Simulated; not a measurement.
AlN built on the NiAs prototype, relaxed with r2SCAN, was run in a PAW code under altered settings. All numbers are computed, without spin polarisation but where a row says otherwise.

```xyz
4
Lattice="2.8329 0.0000 0.0000 -1.4164 2.4533 0.0000 0.0000 0.0000 4.8410" Properties=species:S:1:pos:R:3 pbc="T T T"
Al    0.0000    0.0000    0.0000
Al    0.0000    0.0000    2.4205
N     0.0000    1.6355    1.2103
N     1.4164    0.8178    3.6308
```

The base run's other keys:
```yaml
kpoints:
  mp_grid: { grid: [9, 9, 4] }
hamiltonian:
  xc: pbe
scf:
  occupations: { method: fixed }
  n_extra_bands: 5
```

It takes 6 iterations with 665 plane waves at 420 eV and 36 k points, and leaves a mean stress of +6.28 GPa. The gap over this mesh is 5.106 eV.

Outcomes, with energy and stress as changes against the base:
```tsv
setting	outcome	ΔF (meV/atom)	Δ mean stress (GPa)	gap on the mesh (eV)	iterations
scf.occupations: gaussian 0.05	converged	0.0	0.00	5.106	6
kpoints.mp_grid.grid: [1, 1, 8]	converged	+4279	+54.06	4.715	7
scf.occupations: fermi_dirac 0.2	converged	0.0	0.00	5.106	6
hamiltonian.pseudopotentials: nc (cutoff then 1240 eV)	converged	–	+0.02	5.091	6
scf.mixing.beta: 1.0	converged	0.0	0.00	5.106	6
scf.max_iter: 2	not converged	–	–	–	2
basis.xc_grid: 3	converged	0.0	0.00	5.106	6
hamiltonian.pseudopotentials: ultrasoft	refused	–	–	–	–
scf.mixing.preconditioner: resta	converged	0.0	0.00	5.106	6
scf.mixing.ndim: 30	converged	0.0	0.00	5.106	6
basis.ecutrho_ratio: 1	converged, warned	-3.6	-2.60	5.125	6
basis.xc_grid: 1	converged	0.0	0.00	5.106	6
hamiltonian.xc: hse6	refused	–	–	–	–
hamiltonian.xc: scan	refused	–	–	–	–
```
A dash marks a value that wasn't obtained or can't be compared. Stress is positive in compression.

- kpoints.mp_grid.grid: [1, 1, 8]. The free energy moves by +4279 meV an atom, the mean stress by +54.06 GPa and the gap on the mesh by -0.391 eV (to 4.715). The mesh is too coarse.
- hamiltonian.pseudopotentials: nc. Another set of potentials replaces the default one; the cutoff becomes 1240 eV and the cell holds 16 electrons (base 16). The mean stress moves by +0.02 GPa and the gap on the mesh by -0.015 eV (to 5.091). Totals and absolute levels hang on the potentials; gap and stress can be compared.
- scf.max_iter: 2. No converged result was reached. It stopped after 2 iterations; the base needs 6. Nothing that it printed is a property of the solid. Error: did not converge after 2 iterations: dr2 = 4.98e-4 (threshold 1.00e-7), under the density mixer `msr1`, which `scf.mixing.algorithm: auto` chose by the deck's other keys (type `scf.mixing.algorithm: msr1` to keep it) […]
- hamiltonian.pseudopotentials: ultrasoft. It is rejected at once. Error: YAML parse error: line 15 column 29: unknown variant `uspp`, expected one of nc, nc_fr, paw, paw_fr, all_electron
- basis.ecutrho_ratio: 1. The free energy moves by -3.6 meV an atom, the mean stress by -2.60 GPa and the gap on the mesh by +0.019 eV (to 5.125). A density grid this coarse aliases the density, so the change is an error. Warned: cutoff below recommended.
- hamiltonian.xc: hse6. The program doesn't start. Error: YAML parse error: line 14 column 7: hamiltonian.xc: unknown variant `hse6`, expected one of […]
- hamiltonian.xc: scan. It is rejected at once. Error: YAML parse error: line 14 column 7: hamiltonian.xc: unknown variant `scan`, expected one of […]

Within 1 meV an atom, 0.1 GPa and 0.005 eV of the base stay: scf.occupations: gaussian 0.05; scf.occupations: fermi_dirac 0.2; scf.mixing.beta: 1.0; basis.xc_grid: 3; scf.mixing.preconditioner: resta; scf.mixing.ndim: 30; basis.xc_grid: 1.

Timing: 12 of the runs behind this (inputs of 4 atoms; 1 unconverged or failed) lasted 0.3 to 1.1 s of wall time each (median 0.51 s), on 4 threads (processor not recorded). Of these: PBE single point, 0.51 s. Launch command: `dft run input.yaml --threads 4 --pin off --max-ram 3686MiB --backend cpu --events-out ev --progress --plain --runs-dir out`. The program was a development build.
